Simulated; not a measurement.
MnNi (L1₀ or tetragonal B2, space group No. 123) at seven volumes, r²SCAN (plane waves, PAW), shape and atoms relaxed at each. One row is withheld.

```
V (Å³/atom)  P (GPa)
-----------  -------
10.802         17.91
11.158             ?
11.514          4.97
11.870         -0.02
12.226         -4.23
12.582         -7.78
12.938        -10.78
```

Problem. Fit the shown pressures and predict the withheld one.

Solution. P = (3/2)B₀(x^(7/2) − x^(5/2))[1 + (3/4)(B′ − 4)(x − 1)] with x = (V₀/V)^(2/3). Least squares on the six rows gives V₀ = 11.869 Å³/atom, B₀ = 153 GPa, B′ = 4.66. At V = 11.158, x = 1.0420 and P = 10.92 GPa. The run itself gave 10.88 GPa.

Space group P4/mmm (L1₀ or tetragonal B2). The axis ratio c/a of the two-atom tetragonal cell is 1.34. The r²SCAN relaxation kept the symmetry of its start, as lowered by the spin order; whether a distortion lowers the energy is not shown. The final state is antiferromagnetic, chosen from 5 collinear starts compared on coarse meshes (ties went to the first, and starts can fall back to one state), not a proven ground state. Other orbital occupations within this spin state were not tried.

Potentials: the later of the program's two PAW sets.
